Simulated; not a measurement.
MgSe:
```yaml
crystal:
  lattice:
    - [0.00000, 2.73606, 2.73606]
    - [2.73606, 0.00000, 2.73606]
    - [2.73606, 2.73606, 0.00000]
  atoms:
    - { symbol: Mg, position: [0.50000, 0.50000, 0.50000] }
    - { symbol: Se, position: [0.00000, 0.00000, 0.00000] }
```

Relaxed with r²SCAN.

Problem. Give the optical modes at the zone centre with their infrared and Raman activity from DFPT, DFT-r²SCAN with PAW potentials.

Solution. Transverse frequencies, without the LO–TO term; a row sums one degenerate level.

```csv
ω (cm⁻¹),degeneracy,IR ((D/Å)²/amu),Raman (Å⁴/amu),activity,symmetry
183,3,21.79,0,IR,T1u
```

Problem. How high does the top mode go among those that the LO–TO term moves?

Solution. 315 cm⁻¹ for q along x.

Space group Fm-3m (rock salt). The r²SCAN relaxation kept the symmetry of its start; phonons on a q-mesh show no instability. The volume moved by -30 % from the start of the relaxation.

Potentials: the later of the program's two PAW sets.
